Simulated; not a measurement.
Method: DFT PBE, scalar-relativistic, plane waves, PAW. All cells share a 420 eV cutoff and Γ-centred k meshes spaced at most about 0.3 Å⁻¹ (2π included). Collinear spin in cells that started with moments and kept them past the coarse steps, no spin elsewhere.

All energies are static (0 K, no zero-point motion). All come from trial cells, and lower structures may exist.

Problem. Order these relaxed structures of GdYO3 by energy, lowest first, with the energy over the lowest of them.
A.

```
CELL_PARAMETERS angstrom
4.34874 0.00000 0.00000
0.00000 4.34874 0.00000
0.00000 0.00000 4.34874
ATOMIC_POSITIONS crystal
Y 0.50000 0.50000 0.50000
Gd 0.00000 0.00000 0.00000
O 0.50000 0.00000 0.00000
O 0.00000 0.50000 0.00000
O 0.00000 0.00000 0.50000
```

B.

```
CELL_PARAMETERS angstrom
3.86039 0.00000 0.00000
0.00000 3.86039 0.00000
0.00000 0.00000 5.65123
ATOMIC_POSITIONS crystal
Y 0.00000 0.00000 0.16540
Gd 0.50000 0.50000 0.56514
O 0.50000 0.50000 0.94876
O 0.50000 0.00000 0.37255
O 0.00000 0.50000 0.37255
```

C.

```
CELL_PARAMETERS angstrom
4.29098 0.00000 0.00000
0.00000 4.29098 0.00000
0.00000 0.00000 4.29098
ATOMIC_POSITIONS crystal
Y 0.50000 0.50000 0.50000
Gd 0.00000 0.00000 0.00000
O 0.50000 0.50000 0.00000
O 0.00000 0.50000 0.50000
O 0.50000 0.00000 0.50000
```

Solution. B (0 meV/atom), C (411 meV/atom), A (655 meV/atom). Forms: B P4mm, moments up to 6.7 μB; C cubic perovskite type, Pm-3m, moments up to 6.9 μB; A cubic perovskite type, Pm-3m, moments up to 6.7 μB. Counting O atoms around Gd and Y (those within 1.25 times the shortest such distance or 1.15 times the sum of covalent radii; the shortest distance is added where it is long for a bond): B has Gd 5, Y 4; C has Gd 12, Y 6; A has Gd 6, Y 12 from 3.1 Å.

The 4f shell of Gd is treated without a Hubbard U, which places its levels poorly. The magnetic state reached may not be the lowest. Cells relaxed within their symmetry can be saddle points. Some structure types and database cells were kept out of the candidates from the start, so a known form may be missing.

Time and hardware: 3 of the runs behind this (PBE cell relaxation; inputs of 5 atoms) needed 57 s to 4.4 min of wall time each, on one thread of AMD EPYC (Zen 3). Launch command: `dft run input.yaml --threads 1 --pin off --max-ram 2560MiB --backend cpu --events-out ev --progress --plain --runs-dir out`. The hosts were shared, and the program was a development build.
